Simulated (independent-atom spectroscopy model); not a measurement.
# La₂MgGeO₆: X-ray fluorescence

Material: La₂MgGeO₆, density 6.685 g/cm³ (from a cell in the Crystallography Open Database). Calculated with the Sherman equation for a thick sample under monochromatic light: primary fluorescence only, ideal detector. Only a fixed set of main lines is modelled (Kα, Kβ; from Sc Lℓ, Lη, Lα, Lβ1-4,6,15, Lγ1-3; from Gd Mα and Mβ, which are rough), and Siegbahn partners within 80 eV are merged at their weighted mean. Lines under 1 keV or 0.3 % are left out.

Input settings:

```yaml
task: "xrf"
elements: ["La", "Mg", "Ge", "O"]
counts: [2, 1, 1, 6]
density: 6.685   # g/cm^3
photon_energy: 12.0   # keV
incidence_angle: 30   # deg
take_off_angle: 60   # deg
```

Conditions: 12 keV photons, incidence 30°, take-off 60° from the surface.

```
energy (keV)  assignment  relative intensity  depth (μm)
       4.121       La Lℓ                0.60         2.5
       4.649    La Lα1,2                18.9         3.1
       5.042      La Lβ1                12.1         3.5
       5.062      La Lβ4                 2.0         3.5
       5.143      La Lβ3                 3.2         3.6
       5.384   La Lβ2,15                 3.8         3.8
       5.792      La Lγ1                 1.5         2.6
       6.069    La Lγ2,3                0.79         2.3
       9.876    Ge Kα1,2               100.0         4.3
      10.980    Ge Kβ1,3                16.0         4.9
      11.101      Ge Kβ2                0.35         4.9
```

The depth is the 1/e sampling depth of each line in this geometry.

Q: How do the shares of the listed intensity compare with the atomic fractions?

A: Ge: 73.1 % of the intensity, 10.0 % of the atoms; La: 26.9 % of the intensity, 20.0 % of the atoms. Excitation, fluorescence yield and absorption in the matrix differ from line to line. No peak is listed for Mg, O (not excited, outside the range or under the cut).
